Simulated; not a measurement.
Input:

MgGeN$_{2}$:
```
CELL_PARAMETERS angstrom
      5.45214     0.00000     0.00000
      0.00000     6.55698     0.00000
      0.00000     0.00000     5.12906
ATOMIC_POSITIONS crystal
  Mg 0.58422 0.87666 0.00000
  Mg 0.41578 0.12334 0.50000
  Mg 0.91578 0.37666 0.50000
  Mg 0.08422 0.62334 0.00000
  Ge 0.07405 0.12587 0.00731
  Ge 0.92595 0.87413 0.50731
  Ge 0.42595 0.62587 0.50731
  Ge 0.57405 0.37413 0.00731
  N  0.59976 0.85650 0.40506
  N  0.40024 0.14350 0.90506
  N  0.90024 0.35650 0.90506
  N  0.09976 0.64350 0.40506
  N  0.56037 0.39299 0.36763
  N  0.43963 0.60701 0.86763
  N  0.93963 0.89299 0.86763
  N  0.06037 0.10701 0.36763
```

This is the LDA-relaxed structure. Cartesian axes are those of the cell as given.

Q: All from plane-wave PAW LDA, unless another level is named. Estimate the highest zone-centre frequency (without LO–TO term).

A: 791 cm^-1.

Q: Next, the Hill bulk and shear moduli?

A: 165 and 88.2 GPa.

Q: And the piezoelectric stress constants (proper, relaxed ions, C/m²)?

A: e15 = -0.45, e24 = -0.34, e31 = -0.53, e32 = -0.70, e33 = 1.34.

Space group Pna2_1. The LDA relaxation kept the symmetry of its start; of distortions, only those at the zone centre were tested.

Potentials: the later of the program's two PAW sets.
